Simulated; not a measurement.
The relaxed structure here is a generated cell of InP: the first start was made by placing the elements on the sites of a structure type, and the end was not matched to a known phase here, so it may be hypothetical. Known forms of InP include space group No. 216.

One stationary structure of InP. Calculation: r2SCAN (plane waves to 500 eV, PAW, scalar-relativistic).

```cif
data_InP
_chemical_formula_sum 'In1 P1'
_space_group_name_H-M_alt 'P 1'
_space_group_IT_number 1
_cell_length_a 3.42654
_cell_length_b 3.42654
_cell_length_c 3.42654
_cell_angle_alpha 90.000
_cell_angle_beta 90.000
_cell_angle_gamma 90.000
loop_
_space_group_symop_operation_xyz
  'x, y, z'
loop_
_atom_site_label
_atom_site_type_symbol
_atom_site_fract_x
_atom_site_fract_y
_atom_site_fract_z
_atom_site_occupancy
In1 In 0.00000 0.00000 0.00000 1
P1 P 0.50000 0.50000 0.50000 1
```

Task: Find the space group and the Wyckoff positions (tolerance 0.01 Å).

Result: Space group Pm-3m (No. 221); a = b = c = 3.427 Å, α = β = γ = 90.00°

| atom | site | symmetry | x | y | z |
|---|---|---|---|---|---|
| In | 1a | m-3m | 0.0000 | 0.0000 | 0.0000 |
| P | 1b | m-3m | 0.5000 | 0.5000 | 0.5000 |

This is the CsCl type.

Task: Give the shortest distances between elements (the closest pairs, up to four, under 3.6 Å).

Result: In–P 2.97 Å; In–In 3.43 Å; P–P 3.43 Å.

The volume per atom is 20.12 Å³. The band gap is zero (metallic). The density of states at the Fermi level is about 0.61 states/eV/atom (0.05 eV Fermi–Dirac broadening, 14×14×14 k-mesh).

No spin polarisation in the result.

The run could not lower the symmetry of its start; a shaken copy of this end point relaxes with r2SCAN to P6₃mc (No. 186), 0.75 eV/atom lower.
